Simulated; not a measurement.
CaO:
```xyz
4
Lattice="3.8870 0.0000 0.0000 -1.9435 3.3662 0.0000 0.0000 0.0000 31.0000" Properties=species:S:1:pos:R:3 pbc="T T F"
Ca     0.0000     2.2441    14.3063
O      1.9435     1.1221    14.3507
O      0.0000     2.2441    16.6493
Ca     1.9435     1.1221    16.6937
```
Free-standing layer in the xy plane with vacuum along z and no interaction between images.

Relaxed with PBE. Special points in fractions of this cell's reciprocal vectors: Γ (0.000, 0.000, 0.000); M (0.500, 0.000, 0.000); K (0.333, 0.333, 0.000).

List the band energies nearest the valence-band maximum at these points for the unnamed program at the PBE level (PAW).

In eV from the valence-band maximum; about four levels below and three above (degenerate sets whole), none deeper than 8.9 eV; … stands for higher levels left out; points with the same levels are listed once.

| k | below | above |
|---|---|---|
| Γ | -0.80 -0.80 -0.76 -0.41 | 2.82 3.42 … |
| M | -0.47 -0.44 -0.32 -0.01 | … |
| K | -0.58 -0.40 -0.40 0.00 | … |

Space group P-3m1. The layer was typed in or built on a layer type; whether it exists free-standing was not checked. Symmetry was held in the PBE relaxation; its stability against distortions is not shown here.

Potentials: the later of the program's two PAW sets.
